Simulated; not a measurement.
InP:
```xyz
4
Lattice="4.1488 0.0000 0.0000 -2.0744 3.5929 0.0000 0.0000 0.0000 6.8090" Properties=species:S:1:pos:R:3 pbc="T T T"
In     2.0744     1.1976     3.4059
In     0.0000     2.3953     0.0014
P      2.0744     1.1976     5.9565
P      0.0000     2.3953     2.5520
```

Relaxed with PBEsol. Special points in fractions of this cell's reciprocal vectors: Γ (0.000, 0.000, 0.000); M (0.500, 0.000, 0.000); K (0.333, 0.333, 0.000); A (0.000, 0.000, 0.500); L (0.500, 0.000, 0.500); H (0.333, 0.333, 0.500).

Q: List the band energies nearest the valence-band maximum at these points for the unnamed program at the PBEsol with spin–orbit coupling level (PAW).

A: In eV from the valence-band maximum; about four levels below and three above (degenerate sets whole), none deeper than 8.9 eV; points with the same levels are listed once.

| k | below | above |
|---|---|---|
| Γ | -0.04 -0.04 0.00 0.00 | 0.61 0.61 1.10 1.10 |
| M | -2.03 -2.03 -1.04 -1.04 | 1.71 1.71 2.43 2.43 |
| K | -2.62 -2.62 -2.57 -2.37 -2.37 | 2.43 2.43 4.18 |
| A | -0.56 -0.56 -0.56 -0.56 | 1.68 1.68 1.68 1.68 |
| L | -1.78 -1.78 -1.78 -1.78 | 1.64 1.64 1.64 1.64 |
| H | -1.52 -1.52 -1.49 -1.49 | 2.40 2.40 2.44 2.44 |

Space group P6_3mc (wurtzite). The workflow started from a Materials Project entry (that database holds measured and hypothetical structures alike); the Crystallography Open Database copy checked does not list it. It is not the phase usual at ambient conditions (space group No. 216). Symmetry was held in the PBEsol relaxation; whether a distortion lowers the energy is not shown.

Potentials: the later of the program's two PAW sets.
